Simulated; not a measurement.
SnH₆N₂F₄: a ladder of calculations

Cell of run 1: a computed structure from the Materials Project (it need not be an observed phase).

Space group P2_1/c (No. 14); a = 5.2462, b = 6.3835, c = 8.4629 Å, β = 113.73°.

```
site  Wyckoff  site symmetry       x       y       z
  Sn       2a             -1  0.0000  0.5000  0.5000
  H3       4e              1  0.5386  0.2648  0.4282
  H7       4e              1  0.8160  0.1229  0.5450
 H11       4e              1  0.7281  0.1509  0.3312
   N       4e              1  0.7366  0.2241  0.4415
 F19       4e              1  0.6632  0.6873  0.4243
 F23       4e              1  0.0086  0.4987  0.7410
```

One atom of each set is listed.

All runs are DFT with the program (plane waves and PAW, scalar-relativistic unless spin–orbit coupling is named, Γ-centred meshes, Fermi–Dirac smearing where given) in this cell.

Run 1: PBE, atoms as given; 420 eV, 4×3×3 k-points, smearing 0.02 eV.
Run 2: r2SCAN, atoms as given; 500 eV, 4×3×3 k-points, smearing 0.02 eV.
Run 3: PBE, gradients read without the response of the cores, atoms as given; 420 eV, 4×3×3 k-points, smearing 0.02 eV.

| run | Sn V_zz (η) | N V_zz (η) | F19 V_zz (η) | F23 V_zz (η) |
| --- | --- | --- | --- | --- |
| 1 | -8.20 (0.36) | -2.50 (0.13) | 11.24 (0.06) | 11.72 (0.19) |
| 2 | -8.20 (0.34) | -2.70 (0.12) | 10.95 (0.04) | 11.34 (0.18) |
| 3 | ? | ? | ? | ? |

V_zz in 10²¹ V/m²; 4 of the 7 sets of like atoms are followed.

(1) Estimate the row of run 3.

Results:

(1) Sn: -8.16 (0.32); N: -2.60 (0.13); F19: 11.50 (0.06); F23: 11.99 (0.19). It lies nearest to run 1, from whose tensors on these sites it differs by 0.27 at most (largest principal value of the difference, on F23). Taken one at a time, the functional (r2SCAN with its higher cutoff) moves the tensors on these sites by up to 0.39 (largest principal value of the change, on F23), the response of the cores by 0.27 (F23).

Without spin–orbit coupling (the program notes it for Sn) the gradients can shift by some per cent, and by up to a factor of two, as the program warns. With these PAW files V_zz is typically within 2 to 3 % of all-electron values, but misses above 10 % occur on Sn. In run 2 the atoms aren't at the calculated equilibrium (largest force 0.58 eV/Å).

Cost: 3 timed runs behind this (inputs of 26 atoms) took 25 to 56 s of wall time each, on one thread of Arm Neoverse V2. Launch command: `dft run input.yaml --threads 1 --pin off --max-ram 2560MiB --backend cpu --events-out ev --progress --plain --runs-dir out`. The hosts were shared with other jobs. The program was a development build.
